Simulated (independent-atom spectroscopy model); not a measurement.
Model calculation of the refractive index n = 1 − δ + i β from Henke atomic scattering factors, independent atoms; the tables cover 30 eV to 30 keV.

The intended calculation: Mn₄Ge₆Ir₇, density 12.61 g/cm³, photon energy 5414.7 eV.

**Question.** This was typed. What does the program do?

```yaml
formula: Mn4Ge6Ir7
density: -12.61   # g/cm3
photon_energy: 5414.7   # eV
```

**Answer.** It refuses the input: density must be positive. The density has a minus sign. The sound input gives δ = 7.123e-05 and β = 9.114e-06.
